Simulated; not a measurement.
FePO₄:
```yaml
crystal:
  lattice:
    - [3.90138, 2.61612, 0.00000]
    - [-3.90138, 2.61612, 0.00000]
    - [0.00000, 0.00000, 6.35712]
  atoms:
    - { symbol: Fe, position: [0.00000, 0.00000, 0.00000] }
    - { symbol: Fe, position: [0.00000, 0.00000, 0.50000] }
    - { symbol: P, position: [0.34882, 0.65118, 0.25000] }
    - { symbol: P, position: [0.65118, 0.34882, 0.75000] }
    - { symbol: O, position: [0.24095, 0.75905, 0.05135] }
    - { symbol: O, position: [0.75905, 0.24095, 0.94865] }
    - { symbol: O, position: [0.75905, 0.24095, 0.55135] }
    - { symbol: O, position: [0.24095, 0.75905, 0.44865] }
    - { symbol: O, position: [0.70846, 0.77761, 0.25000] }
    - { symbol: O, position: [0.29154, 0.22239, 0.75000] }
    - { symbol: O, position: [0.77761, 0.70846, 0.75000] }
    - { symbol: O, position: [0.22239, 0.29154, 0.25000] }
```
The run is spin-polarised; directions of the spins, atom by atom: ↑ ↓ 0 0 0 0 0 0 0 0 0 0.

Relaxed with r²SCAN. Special points in fractions of this cell's reciprocal vectors: Γ (0.000, 0.000, 0.000); C (0.362, 0.362, 0.000); C2 (-0.362, 0.638, 0.000); Y2 (-0.500, 0.500, 0.000); M2 (-0.500, 0.500, 0.500); D (-0.362, 0.638, 0.500); D2 (0.362, 0.362, 0.500); A (0.000, 0.000, 0.500); L2 (0.000, 0.500, 0.500); V2 (0.000, 0.500, 0.000).

Problem. List the band energies nearest the valence-band maximum at these points for the unnamed program at the r²SCAN level (PAW).

Solution. In eV from the valence-band maximum; about four levels below and three above (degenerate sets whole), none deeper than 8.9 eV; points with the same levels are listed once.

```json
[
 {"k": "Γ ↑", "below": "-0.82 -0.67 -0.44 -0.34", "above": "1.59 2.01 2.05"},
 {"k": "C ↑", "below": "-1.30 -0.97 -0.50 -0.31", "above": "1.67 1.97 2.11"},
 {"k": "Y2 ↑", "below": "-1.09 -0.96 -0.48 -0.11", "above": "1.55 1.90 2.15"},
 {"k": "M2 ↑", "below": "-0.96 -0.86 -0.23 0.00", "above": "1.56 1.86 2.13"},
 {"k": "D ↑", "below": "-1.09 -1.09 -0.57 -0.03", "above": "1.67 1.94 2.10"},
 {"k": "A ↑", "below": "-0.72 -0.64 -0.51 -0.26", "above": "1.58 2.00 2.05"},
 {"k": "L2 ↑", "below": "-1.25 -1.20 -0.86 -0.01", "above": "1.74 1.97 2.06"},
 {"k": "V2 ↑", "below": "-1.03 -1.01 -0.91 -0.28", "above": "1.73 1.99 2.08"}
]
```

Space group Cmcm. The workflow started from a Materials Project entry (that database holds measured and hypothetical structures alike); the Crystallography Open Database copy checked does not list it. COD files the formula under space group No. 14, 61, 62, 152. Its standing as an ambient phase is unchecked. The cell was relaxed with r²SCAN under the symmetry of its start, as lowered by the spin order; whether a distortion lowers the energy is not shown. The final state is antiferromagnetic, chosen from 2 collinear starts compared on coarse meshes (ties went to the first, and starts can fall back to one state), not a proven ground state. Other orbital occupations within this spin state were not tried. No Hubbard U is applied. Point labels and valley counts follow the cell and symmetry of the run, lower than the named group.

Potentials: the later of the program's two PAW sets.
